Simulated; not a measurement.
TlF:
```yaml
crystal:
  lattice:
    - [6.17303, 0.00000, 0.00000]
    - [0.00000, 5.61208, 0.00000]
    - [0.00000, 0.00000, 5.19053]
  atoms:
    - { symbol: Tl, position: [0.25194, 0.50608, 0.25000] }
    - { symbol: Tl, position: [0.74806, 0.49392, 0.75000] }
    - { symbol: Tl, position: [0.25194, 0.99392, 0.75000] }
    - { symbol: Tl, position: [0.74806, 0.00608, 0.25000] }
    - { symbol: F, position: [0.86104, 0.57236, 0.25000] }
    - { symbol: F, position: [0.13896, 0.42764, 0.75000] }
    - { symbol: F, position: [0.86104, 0.92764, 0.75000] }
    - { symbol: F, position: [0.13896, 0.07236, 0.25000] }
```

x, y and z are the axes in which the lattice vectors are written.

Give the high-frequency dielectric tensor and the Born effective charge tensors of the independent atoms from DFPT, the unnamed program at the r²SCAN+D4 level (PAW).


ε∞:
```
3.93  0.00  0.00
0.00  3.95  0.00
0.00  0.00  4.00
```
Z* of atom 1 (Tl), rows: field, columns: displacement, in e:
```
1.88  0.19  0.00
0.10  1.67  0.00
0.00  0.00  1.73
```
Z* of atom 5 (F), rows: field, columns: displacement, in e:
```
-1.88   0.30   0.00
 0.33  -1.67   0.00
 0.00   0.00  -1.73
```

Static charges for comparison (Bader): Tl1 +0.80, F5 -0.80 e. Born charges measure polarisation by displacement and can exceed these by far.

Space group Pbcm. The first step of the workflow began from a Materials Project structure, measured or hypothetical; the Crystallography Open Database files this formula in space group No. 57, but the cells were not matched. Whether it is the stable phase at ambient conditions was not checked. The r²SCAN+D4 relaxation kept the symmetry of its start; phonons on a q-mesh show no instability. Spin–orbit coupling is left out wherever it is not named.

Potentials: the earlier of the program's two PAW sets.
